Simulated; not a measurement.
Ce:
```cif
data_Ce
_chemical_formula_sum 'Ce1'
_space_group_name_H-M_alt 'P 1'
_space_group_IT_number 1
_cell_length_a 3.29670
_cell_length_b 3.29670
_cell_length_c 3.29670
_cell_angle_alpha 60.000
_cell_angle_beta 60.000
_cell_angle_gamma 60.000
loop_
_space_group_symop_operation_xyz
  'x, y, z'
loop_
_atom_site_label
_atom_site_type_symbol
_atom_site_fract_x
_atom_site_fract_y
_atom_site_fract_z
_atom_site_occupancy
Ce1 Ce 0.00000 0.00000 0.00000 1
```

Relaxed with r²SCAN.

Q: Which orbitals make up the states near the Fermi level at the r²SCAN level (PAW)?

A: Within 0.5 eV of the Fermi level: Ce 4f 74 %, Ce 5d 20 %. Projections are on Löwdin-orthogonalised atomic valence shells; empty p or d shells of many metals are not among them.

Q: Tabulate the density of states.

A: States/eV per cell of 1 atom, in 0.25 eV bins, energy from the Fermi level.

```tsv
E (eV)	total	Ce 4f	Ce 5d	Ce 6s
-3.45	0.00	0.00	0.00	0.00
-3.20	0.07	0.00	0.07	0.00
-2.95	0.18	0.00	0.16	0.00
-2.70	0.29	0.01	0.26	0.01
-2.45	0.52	0.02	0.45	0.03
-2.20	0.83	0.05	0.68	0.05
-1.95	1.24	0.10	0.98	0.08
-1.70	1.92	0.23	1.42	0.15
-1.45	2.29	0.38	1.60	0.17
-1.20	1.65	0.36	1.06	0.12
-0.95	1.11	0.33	0.66	0.06
-0.70	2.05	0.86	1.02	0.07
-0.45	2.12	1.04	0.90	0.07
-0.20	1.38	0.80	0.47	0.05
0.05	1.78	1.19	0.40	0.12
0.30	3.65	2.91	0.53	0.13
0.55	9.57	9.02	0.43	0.06
0.80	19.35	18.22	0.96	0.06
1.05	12.73	11.82	0.79	0.06
1.30	5.63	4.45	1.08	0.03
```

Space group Fm-3m (fcc (Cu type)). The cell was relaxed with r²SCAN under the symmetry of its start. The workflow began spin-polarised and lost its moments. The volume lies over 15 % below that of the usual cell of this phase: another minimum, or an error of the functional. The 4f shell is in the valence. No Hubbard U is applied. Spin–orbit coupling is left out wherever it is not named.

Potentials: the earlier of the program's two PAW sets. The files were generated under PBE; for other functionals the program regenerates the frozen cores, and for LDA and PBEsol the local potential too.
